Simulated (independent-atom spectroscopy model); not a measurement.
X-ray reflectivity of B₄C / Bi₂Se₃ / Si

Model calculation of the specular X-ray reflectivity by Parratt recursion with Névot-Croce roughness and Henke factors; no beam divergence or background; θ is the grazing angle of incidence, not 2θ. Photon energy 6930.3 eV; layers from the top.

```csv
layer,density (g/cm³),thickness (nm),roughness of its top (nm)
B₄C,2.46,34.9,0.23
Bi₂Se₃,5.86,3.41,0.65
Si,2.33,substrate,0.72
```

```tsv
θ (°)	log₁₀ R
0.08	0.00
0.11	0.00
0.14	0.00
0.17	0.00
0.2	0.00
0.23	0.00
0.26	-0.03
0.29	-0.97
0.32	-0.54
0.35	-1.41
0.38	-1.33
0.41	-1.02
0.44	-1.38
0.47	-2.37
0.5	-1.60
0.53	-1.46
0.56	-1.81
0.59	-2.65
0.62	-2.04
0.65	-1.83
0.68	-2.06
0.71	-2.82
0.74	-2.59
0.77	-2.21
0.8	-2.29
0.83	-2.84
0.86	-3.33
0.89	-2.67
0.92	-2.56
0.95	-2.88
0.98	-3.92
1.01	-3.32
1.04	-2.93
1.07	-3.03
1.1	-3.67
1.13	-4.58
1.16	-3.46
1.19	-3.31
1.22	-3.60
1.25	-4.68
1.28	-4.24
1.31	-3.75
1.34	-3.77
1.37	-4.16
1.4	-4.59
1.43	-4.29
1.46	-4.14
1.49	-4.21
1.52	-4.34
1.55	-4.45
1.58	-4.56
1.61	-4.54
1.64	-4.39
1.67	-4.35
1.7	-4.56
1.73	-4.97
1.76	-4.72
1.79	-4.42
1.82	-4.44
1.85	-4.84
```

The reflectivity stays below one half from 0.29° on. Away from its ends the grid shows 12 minima deeper than 0.02 in log₁₀ R, and log₁₀ R is -4.8 at 1.85°.
